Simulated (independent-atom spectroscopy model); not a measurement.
# Microprobe k-ratios of AgO

Material: AgO, density 7.366 g/cm³ (from a cell in the Crystallography Open Database). Simulated microprobe data: single-scattering Monte Carlo (8000 tracks, Dirac elastic cross sections, Joy-Luo stopping), k-ratios against notional pure-element standards, absorption on the way out, no fluorescence or Coster-Kronig feeding. H to Be give no line. Absorption of lines under 1 keV comes from tables that are poor there, so their k-ratios are uncertain by tens of per cent; lines near an edge of the matrix are ill-defined too.

Beam 20 keV at normal incidence, take-off angle 40°.

| line | mass share (%) | k-ratio | k / mass fraction | escaping fraction | mean depth (nm) |
| --- | --- | --- | --- | --- | --- |
| Ag Lα | 87.1 | 0.845 | 0.97 | 0.83 | 360 |
| O Kα | 12.9 | 0.0203 | 0.16 | 0.07 | 410 |

Run: 0.89 s of CPU time on 1 thread of Intel(R) Xeon(R) Processor @ 2.60GHz (shared host), peak memory 0.87 GiB. The time includes the standards where they had not yet been cached.
